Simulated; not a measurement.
**FeB2: course of a relaxation**

The calculation used an electronic-structure code, DFT r2SCAN, scalar-relativistic, plane waves, PAW. Settings: 500 eV cutoff, 18×18×14 k-mesh, Gaussian smearing of 0.10 eV, collinear spin.

What was changed: relaxed at 12 GPa.

With moments and this functional the run may sit in a state above the lowest one.

Other phases may be more stable at this pressure.

Command:

```bash
dft run input.yaml --threads 1 --pin off --max-ram 2560MiB --backend cpu --events-out ev --progress --plain --runs-dir out
```

Input:

```yaml
crystal:
  lattice:
    - [2.9316844228, 0.0, 0.0]
    - [-1.4658422114, 2.5389131861, 0.0]
    - [0.0, 0.0, 3.093921752]
  atoms:
    - { symbol: Fe, position: [0.0, 0.0, 0.0], spin: 3.29 }
    - { symbol: B, position: [0.3333333333, 0.6666666667, 0.5] }
    - { symbol: B, position: [0.6666666667, 0.3333333333, 0.5] }
basis:
  ecutwfc: 500
kpoints:
  mp_grid: { grid: [18, 18, 14] }
hamiltonian:
  xc: r2scan
scf:
  occupations: { method: gaussian, width: 0.1 }
output:
  forces: true
  stress: true
  eigenvalues: true
  populations: true
magnetization:
  spin_polarized: true
relax:
  adjacent_minimum: "off"
  f_tol: 0.008
  max_steps: 50
  cell: { stress_tol: 0.08, p_target: 12.0 }
```

F is the free energy. Steps run on the plane waves of an earlier cell, but the last one, and at times one on the way, on a freshly chosen basis, so a repeated geometry can differ a little in energy. The relaxation lowers the enthalpy F + PV at the target pressure, so F itself can rise.

Steps:

```tsv
step	F − F(1) (eV)	largest force component (eV/Å)	V (Å³/atom)	P (GPa)
1	0.0000	0.000	7.676	12.88
2	-0.0031	0.000	7.681	12.13
3	-0.0023	0.000	7.676	11.94
4	-0.0017	0.000	7.674	12.01
5	-0.0017	0.000	7.674	12.00
```

Relaxed structure:

```yaml
crystal:
  lattice:
    - [2.94323, 0.00000, 0.00000]
    - [-1.47162, 2.54892, 0.00000]
    - [0.00000, 0.00000, 3.06857]
  atoms:
    - { symbol: Fe, position: [0.00000, 0.00000, 0.00000] }
    - { symbol: B, position: [0.33333, 0.66667, 0.50000] }
    - { symbol: B, position: [0.66667, 0.33333, 0.50000] }
```

The structure is hexagonal, space group P6/mmm (No. 191). Conventional cell: a = 2.943 Å, b = 2.943 Å, c = 3.069 Å, α = 90.00°, β = 90.00°, γ = 120.00°. Fe (site symmetry 6/mmm) has 12 B at 2.29 Å as nearest neighbours. B (site symmetry -6m2) has 3 B at 1.70 Å as nearest neighbours.

The run converged. Time: 2.7 min on 1 thread of Arm Neoverse V2 (shared host), peak memory 0.56 GiB.